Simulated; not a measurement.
SiO2:
```xyz
6
Lattice="2.6128 0.0000 0.0000 -1.3064 2.2628 0.0000 0.0000 0.0000 9.8788" Properties=species:S:1:pos:R:3 pbc="T T T"
Si     0.0000     1.5085     2.4697
Si     1.3064     0.7543     7.4091
O      0.0000     1.5085     6.3241
O      1.3064     0.7543     1.3847
O      1.3064     0.7543     3.5548
O      0.0000     1.5085     8.4942
```

Relaxed with PBE+D3(BJ). Independent-particle spectrum: no excitons, no local fields, no scissors shift; 0.1 eV broadening; ε₁ of the summed bands alone.

### Question
Tabulate the dielectric function from DFT-PBE+D3(BJ) with PAW potentials.

### Answer


```csv
E (eV),ε₁ xx,ε₂ xx,ε₁ zz,ε₂ zz
0.0,3.85,0.00,3.53,0.00
0.5,3.85,0.00,3.54,0.00
1.0,3.88,0.00,3.56,0.00
1.5,3.92,0.00,3.62,0.00
2.0,3.98,0.00,3.70,0.00
2.5,4.07,0.00,3.83,0.00
3.0,4.19,0.00,4.03,0.00
3.5,4.35,0.00,4.43,0.00
4.0,4.58,0.00,5.10,0.76
4.5,4.91,0.03,4.83,1.40
5.0,5.49,0.06,4.90,2.21
5.5,6.23,1.13,3.08,3.18
6.0,5.62,2.03,2.42,1.71
6.5,5.56,1.84,2.48,1.04
7.0,6.30,1.83,3.56,1.07
7.5,9.91,4.12,3.65,1.40
8.0,2.13,9.73,3.45,1.65
8.5,1.20,4.14,3.70,1.57
9.0,2.18,3.07,4.09,1.84
9.5,3.44,4.49,4.27,2.44
10.0,2.56,2.54,4.11,4.59
10.5,3.11,4.12,2.08,6.17
11.0,2.86,3.82,1.72,1.05
11.5,2.46,4.89,3.83,1.85
12.0,-0.01,6.16,3.38,3.13
```

### Question
From ε at 5.6 eV (xx: 6.22 + 1.34i), find n, k, the normal reflectivity and the absorption coefficient.

### Answer
n = 2.51, k = 0.267, R = 19 %, α = 2kE/ħc = 150000 cm⁻¹.

With all bands, ε∞ without local fields is 4.03 (xx = yy), 3.71 (zz). DFPT, with local fields, gives 3.89 (xx = yy), 2.67 (zz).

Space group P6_3/mmc. A made-up cell: these elements were put on the sites of a structure type; the Crystallography Open Database files this formula in space group No. 194, but the cells were not matched. It is not the phase usual at ambient conditions (space group No. 92, 152, 154). Symmetry was held in the PBE+D3(BJ) relaxation. At this level the phase is dynamically unstable (imaginary phonons). The volume moved by 33 % from the start of the relaxation.

Potentials: the later of the program's two PAW sets.
